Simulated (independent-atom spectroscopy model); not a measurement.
Model calculation of the specular X-ray reflectivity by Parratt recursion with Névot-Croce roughness and Henke factors; no beam divergence or background; θ is the grazing angle of incidence, not 2θ. Photon energy 10000 eV (λ = 1.2398 Å).

Task: A film of ZrN lies on Si (density 2.33 g/cm³, roughness 0.73 nm). What thickness, density and surface roughness give this curve?

(θ (°), log₁₀ R): (0.080, -0.01), (0.110, -0.01), (0.140, -0.02), (0.170, -0.02), (0.200, -0.03), (0.230, -0.05), (0.260, -0.11), (0.290, -0.60), (0.320, -1.02), (0.350, -1.02), (0.380, -1.93), (0.410, -1.76), (0.440, -1.57), (0.470, -1.96), (0.500, -2.79), (0.530, -2.23), (0.560, -2.12), (0.590, -2.48), (0.620, -3.22), (0.650, -2.76), (0.680, -2.57), (0.710, -2.80), (0.740, -3.46), (0.770, -3.33), (0.800, -3.00), (0.830, -3.08), (0.860, -3.55), (0.890, -3.89), (0.920, -3.47), (0.950, -3.39), (0.980, -3.66), (1.010, -4.19), (1.040, -3.98), (1.070, -3.75), (1.100, -3.84), (1.130, -4.25), (1.160, -4.48), (1.190, -4.17), (1.220, -4.10), (1.250, -4.33), (1.280, -4.73), (1.310, -4.65), (1.340, -4.45), (1.370, -4.51), (1.400, -4.82), (1.430, -5.05), (1.460, -4.86), (1.490, -4.78), (1.520, -4.94), (1.550, -5.25)

Result: The curve was made with thickness 25.4 nm, density 6.07 g/cm³ and roughness 0.52 nm. In a fit the fringe spacing fixes the thickness, the fringe contrast, and the critical angle where the film's is the higher one, the density, and the decay at high angle the roughness. Three successive clear minima on this grid, from 1.16° to 1.43°, give λ/(2Δsin θ) ≈ 26 nm without a refraction correction.
